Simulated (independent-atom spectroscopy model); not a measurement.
Simulated without chemical shifts from Dirac-Slater cross sections, dipole angular factors and TPP-2M paths; analyser transmission is flat. The TPP-2M gap parameter is set to 0, which shortens the paths if the solid is an insulator. Listed are full shells bound by more than 14 eV, with kinetic energy above 150 eV and area above 1 % of the strongest (a doublet is listed only if both partners pass the cuts on binding and kinetic energy, and then whole if its stronger partner passes 1 %); Auger lines and the 2s levels of N, O and F are left out, and shallow levels are bands in real solids. Conditions: photon energy 1486.7 eV, 60° between source and analyser; density 4.743 g/cm³.

Problem. Every element of the compound shows at least one peak. Which elements are present, and in what ratio?

| binding energy (eV) | relative intensity |
| --- | --- |
| 14.8 | 2.8 |
| 17.0 | 1.4 |
| 18.0 | 1.3 |
| 30.3 | 1.5 |
| 75.1 | 16.7 |
| 77.3 | 8.7 |
| 89.9 | 23.1 |
| 92.6 | 16.0 |
| 122.5 | 9.8 |
| 178.6 | 17.7 |
| 192.0 | 8.6 |
| 200.0 | 9.3 |
| 202.0 | 4.8 |
| 253.5 | 7.1 |
| 270.0 | 10.6 |
| 532.0 | 30.2 |
| 780.5 | 100.0 |
| 795.7 | 68.0 |
| 932.7 | 84.1 |
| 952.3 | 42.3 |
| 1063.0 | 33.3 |
| 1096.7 | 23.0 |
| 1137.0 | 13.5 |
| 1293.0 | 7.1 |

In this model the signal per atom, relative to the largest, is 1.00 for the peak at 780.5, 0.106 for the peak at 270.0, 0.560 for the peak at 932.7, 0.151 for the peak at 532.0.

Solution. Ba₂Cu₃Cl₂O₄. Assignments: 14.8 Ba 5p3/2, 17.0 Ba 5p1/2, 18.0 Cl 3s, 30.3 Ba 5s, 75.1 Cu 3p3/2, 77.3 Cu 3p1/2, 89.9 Ba 4d5/2, 92.6 Ba 4d3/2, 122.5 Cu 3s, 178.6 Ba 4p3/2, 192.0 Ba 4p1/2, 200.0 Cl 2p3/2, 202.0 Cl 2p1/2, 253.5 Ba 4s, 270.0 Cl 2s, 532.0 O 1s, 780.5 Ba 3d5/2, 795.7 Ba 3d3/2, 932.7 Cu 2p3/2, 952.3 Cu 2p1/2, 1063.0 Ba 3p3/2, 1096.7 Cu 2s, 1137.0 Ba 3p1/2, 1293.0 Ba 3s. Intensity over signal per atom gives Ba 100.0/1.00 ≈ 100, Cl 10.6/0.106 ≈ 100, Cu 84.1/0.560 ≈ 150, O 30.2/0.151 ≈ 200, in the ratio 2 : 2 : 3 : 4.
